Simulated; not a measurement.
This cell of TiS2 (CdI2 type) is off equilibrium:

```
TiS2
1.0
    3.37593     0.00000     0.00000
   -1.68797     2.92364     0.00000
    0.00000     0.00000     5.68376
Ti S
1 2
Direct
  0.00000   0.00000   0.00000
  0.33333   0.66667   0.24938
  0.66667   0.33333   0.75062
```

Calculation: r2SCAN+rVV10 (plane waves to 500 eV, PAW, scalar-relativistic). k mesh 16×16×8 (Γ-centred), Fermi-Dirac smearing 0.05 eV. The energy includes the smearing's −TS. Stress and pressure are positive under compression. The PAW data are the program's earlier set. TiS2 is run without spin polarisation. TiS2 was relaxed with its symmetry unable to fall.

Task: What is the stress tensor (GPa)?

Result: 
```
    2.1      0.0      0.0
    0.0      2.1      0.0
    0.0      0.0      0.7
```
The pressure, a third of the trace, is 1.6 GPa.

Task: It is the relaxed cell scaled evenly to V/V₀ = 0.970, atoms relaxed where free. What is its energy relative to the relaxed cell?

Result: 3 meV/atom.

(A scan under strain: stresses follow from slopes of the energy per volume, elastic moduli from its curvatures.)
